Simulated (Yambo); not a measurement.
Yambo run on Cs3AlF6 (space group Fm-3m, No. 225). The wavefunctions are LDA (pw.x of Quantum ESPRESSO, ONCV potentials, without SOC) ones on a 2×2×2 mesh (36 occupied bands); a = b = c = 6.541 Å, α = β = γ = 60.00°.

Yambo input:

```
rim_cut
gw0
dyson
el_el_corr
HF_and_locXC
ppa
em1d
RandQpts= 1000000
RandGvec= 1 Ry
EXXRLvcs= 84 Ry
VXCRLvcs= 336 Ry
Chimod= "HARTREE"
% BndsRnXp
 1 | 160 |
%
NGsBlkXp= 2 Ry
% LongDrXp
 1.0 | 1.0 | 1.0 |
%
PPAPntXp= 27.2114 eV
% GbndRnge
 1 | 160 |
%
GTermKind= "BG"
DysSolver= "n"
ExtendOut
% QPkrange
 1 | 1 | 36 | 37 |
%
```

k points by index: 1 = Γ.

Table of the .qp output:

```
#    K-point    Band    Eo [eV]    E [eV]    E-Eo [eV]    Vxc [eV]    Vnlxc [eV]    Sc|Eo [eV]    Sc|E [eV]    dSc/dw|Eo [eV]    Re(Z)    Im(Z)
#
    1    36    0.000000    -3.375565    -3.375565    -22.33982    -30.21855    3.857799    4.503164    -5.202197    0.839504    -0.001228
    1    37    6.235040    7.680353    1.445313    -8.866094    -4.183000    -3.054414    -3.237781    -3.452118    0.887419    -0.736180E-3
```
(The two width columns are left out.) Convergence of these settings isn't established.

Geometry of the Materials Project entry, not relaxed at this level.
